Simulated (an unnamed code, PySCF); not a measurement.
**Question.** Name substances whose values fall in all of these windows: mean static polarisability 35 to 46 bohr³ (PBE/def2-TZVP, PySCF); atomisation energy 800 to 1200 kcal/mol (CCSD(T)/CBS(cc-pVTZ,cc-pVQZ) + [CCSDT(Q) - CCSD(T)]/cc-pVDZ + core + X2C, the unnamed code); orbital gap 12 to 18 eV (HF/def2-TZVP, PySCF).

**Answer.** This is not unique; one that fits is 

```tsv
substance	mean static polarisability	atomisation energy	orbital gap	conditions
C3H6O (SMILES CC(C)=O)	41.7 bohr³	980.4 kcal/mol	14.80 eV	gas phase, geometry B3LYP-D3(BJ)/def2-SVP; electronic, to ground-state atoms. No spin-orbit coupling; gas phase, geometry B3LYP-D3(BJ)/def2-TZVP (gap taken at a C2v structure that is not a minimum, with both methyl groups staggered against C=O)
```

Stability and synthesis are not judged here.
